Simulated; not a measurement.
⁹⁷Mo nuclear quadrupole resonance in MoS₂ at a changed volume

Cell: an entry of the Crystallography Open Database (COD), relaxed with PBE at fixed cell and then changed (volume scaled by 1.06, ions relaxed).

Space group P6_3/mmc (No. 194); a = 3.2016, c = 12.7757 Å, γ = 120.00°.

```csv
site,Wyckoff,site symmetry,x,y,z
Mo,2c,-6m2,0.3333,0.6667,0.2500
S,4f,3m.,0.3333,0.6667,0.6284
```

One atom of each set is listed.

Method: Kohn–Sham DFT, PBE, plane waves and PAW, scalar-relativistic, collinear spin, 420 eV cutoff, Γ-centred 16×16×4 k-points, Fermi–Dirac smearing 0.02 eV. Start moments as typed (μB): 2 on each Mo, none on the rest.

⁹⁷Mo: I = 5/2, Q = 255.0 mb (year-2017 value). Static lattice, zero field.

Task: Predict the zero-field ⁹⁷Mo lines of each site.

Result: For I = 5/2 and η = 0 the lines are 3|C_Q|/20 and twice that; η pulls their ratio below 2.

```
site  atoms  V_zz (10²¹ V/m²)  C_Q (MHz)     η  line frequencies (MHz)
  Mo      2             -7.90      -48.7  0.00              7.31, 14.6
```

Task: And for 95Mo (I = 5/2, Q = -22.00 mb) on Mo?

Result: C_Q scales with Q to 4.20 MHz, with lines at 0.631, 1.26 MHz.

An axis of threefold or higher order runs through Mo, so V_zz lies along it and η is zero.

Without spin–orbit coupling (the program notes it for Mo) the gradients can shift by some per cent, and by up to a factor of two, as the program warns. The start moments die out, and the run ends without spin.

The relaxation (4 steps) took 35 s of wall time (35 s of CPU time) and 0.93 GiB at its peak, on 1 thread of AMD EPYC 9R45 (Zen 5) (x86_64; 16 cores open to the job, memory cap 3.0 GiB, no GPU), a shared host with a load of 0.2 a core.
